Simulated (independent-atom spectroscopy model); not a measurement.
X-ray reflectivity of La₂O₃ / WSe₂ / Ag / LiNbO₃ / Al₂O₃

Simulated: specular X-ray reflectivity by Parratt recursion with Névot-Croce roughness and Henke factors; no beam divergence or background; θ is the grazing angle of incidence, not 2θ. Photon energy 17479.3 eV; layers from the top.

| layer | density (g/cm³) | thickness (nm) | roughness of its top (nm) |
| --- | --- | --- | --- |
| La₂O₃ | 6.26 | 11.3 | 0.65 |
| WSe₂ | 8.28 | 20.3 | 0.86 |
| Ag | 9.58 | 3.47 | 0.55 |
| LiNbO₃ | 4.4 | 2.98 | 0.13 |
| Al₂O₃ | 3.95 | substrate | 0.28 |

```csv
θ (°),log₁₀ R
0.06,-0.01
0.07,-0.02
0.08,-0.02
0.09,-0.02
0.1,-0.03
0.11,-0.03
0.12,-0.04
0.13,-0.05
0.14,-0.07
0.15,-0.10
0.16,-0.17
0.17,-0.43
0.18,-2.18
0.19,-1.43
0.2,-2.17
0.21,-1.25
0.22,-1.08
0.23,-1.40
0.24,-2.18
0.25,-1.67
0.26,-1.43
0.27,-1.59
0.28,-2.23
0.29,-3.51
0.3,-2.17
0.31,-2.00
0.32,-2.26
0.33,-3.28
0.34,-2.79
0.35,-2.22
0.36,-2.12
0.37,-2.34
0.38,-3.06
0.39,-3.68
0.4,-2.64
0.41,-2.39
0.42,-2.46
0.43,-2.84
0.44,-3.97
0.45,-3.53
```

The reflectivity stays below one half from 0.17° on. Away from its ends the grid shows 7 minima deeper than 0.02 in log₁₀ R, and log₁₀ R is -3.5 at 0.45°.
